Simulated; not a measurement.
One stationary structure of Y. Space group P6₃/mmc (No. 194), hcp (Mg type). Method: r2SCAN (plane waves to 500 eV, PAW, scalar-relativistic).

```cif
data_Y2
_chemical_formula_sum 'Y2'
_space_group_name_H-M_alt 'P63/mmc'
_space_group_IT_number 194
_space_group_name_Hall '-P 6c 2c'
_cell_length_a 3.68247
_cell_length_b 3.68247
_cell_length_c 5.69918
_cell_angle_alpha 90.000
_cell_angle_beta 90.000
_cell_angle_gamma 120.000
loop_
_atom_site_label
_atom_site_type_symbol
_atom_site_symmetry_multiplicity
_atom_site_Wyckoff_symbol
_atom_site_fract_x
_atom_site_fract_y
_atom_site_fract_z
_atom_site_occupancy
Y1 Y 2 d 0.66667 0.33333 0.25000 1
```

- Volume per atom = 33.46 Å³
- Density = 4.41 g/cm³
- Band gap = no gap (metallic)
- Density of states at the Fermi level = about 1.8 states/eV/atom (0.05 eV Fermi–Dirac broadening, 15×15×8 k-mesh)
- Shortest distances = Y–Y 3.56 Å
- k-mesh = 15×15×8

No spin polarisation in the result.

The run could not lose the symmetry of its start.

It was reached from a disturbed copy of a Im-3m (No. 229) cell (bcc (W type)), against which it lies -0.10 eV/atom.
